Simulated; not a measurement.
With plane-wave PAW PBE, HfBrN in the orthorhombic phase (Pmmn; Br on 2a, N on 2a, Hf on 2b) relaxes to a = 3.583 Å, b = 4.142 Å, c = 9.785 Å. Br has 2 nearest neighbours from 2.75 Å (bent). Against the elements it lies at -1.65 eV/atom, with no fitted shifts.

The Kohn–Sham gap is 2.10 eV (smallest direct gap 2.10 eV).

The workflow started from an entry of the Crystallography Open Database (COD). Its standing as an ambient phase is unchecked. Symmetry was held in the PBE relaxation; whether a distortion lowers the energy is not shown. The run is not spin-polarised. A crystal of weakly bound layers computed without a dispersion correction: the cell and the soft elastic constants depend strongly on that. The references are the lowest solids computed at this level, not always the standard phases (solids in place of the gases). Spin–orbit coupling is left out wherever it is not named.

Potentials: the later of the program's two PAW sets.
